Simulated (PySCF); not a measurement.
A molecule has these computed properties:

highest occupied level (CAM-B3LYP/def2-TZVP, PySCF; gas phase, geometry PBE-D3(BJ)/def2-SVP): -10.19 eV
mean static polarisability (CAM-B3LYP/def2-TZVP, PySCF; gas phase, geometry PBE-D3(BJ)/def2-SVP): 96.7 bohr³
orbital gap (PBE/def2-TZVP, PySCF; gas phase, geometry PBE-D3(BJ)/def2-SVP): 4.90 eV
mean static polarisability (PBE/def2-TZVP, PySCF; gas phase, geometry PBE-D3(BJ)/def2-SVP): 104 bohr³
dipole moment (PBE/def2-TZVP, PySCF; gas phase, geometry PBE-D3(BJ)/def2-SVP): 5.57 D
highest occupied level (PBE/def2-TZVP, PySCF; gas phase, geometry PBE-D3(BJ)/def2-SVP): -7.48 eV
dipole moment (CAM-B3LYP/def2-TZVP, PySCF; gas phase, geometry PBE-D3(BJ)/def2-SVP): 5.84 D
orbital gap (CAM-B3LYP/def2-TZVP, PySCF; gas phase, geometry PBE-D3(BJ)/def2-SVP): 9.50 eV

### Question
To which candidate do these values belong?
A) H3Cl4HfN (SMILES [NH3]->[Hf]([Cl])([Cl])([Cl])[Cl])
B) C3H3N2 (SMILES [c]1ncc[nH]1, multiplicity 2)
C) C4H7Cl (SMILES CC1(Cl)CC1)
D) H4HfI2N2 (SMILES [NH2][Hf]([NH2])([I])[I])

### Answer
A, H3Cl4HfN (SMILES [NH3]->[Hf]([Cl])([Cl])([Cl])[Cl]). The others differ: C4H7Cl (SMILES CC1(Cl)CC1) has dipole moment 1.89 D (PBE/def2-TZVP, PySCF; gas phase, geometry PBE0-D3(BJ)/def2-SVP) and mean static polarisability 60.0 bohr³ (PBE/def2-TZVP, PySCF; gas phase, geometry PBE0-D3(BJ)/def2-SVP); C3H3N2 (SMILES [c]1ncc[nH]1, multiplicity 2) has mean static polarisability 45.6 bohr³ (PBE/def2-TZVP, PySCF) and dipole moment 3.53 D (PBE/def2-TZVP, PySCF); H4HfI2N2 (SMILES [NH2][Hf]([NH2])([I])[I]) has orbital gap 3.90 eV (PBE/def2-TZVP, PySCF; gas phase, geometry B3LYP-D3(BJ)/def2-SVP) and highest occupied level -6.13 eV (PBE/def2-TZVP, PySCF; gas phase, geometry B3LYP-D3(BJ)/def2-SVP).
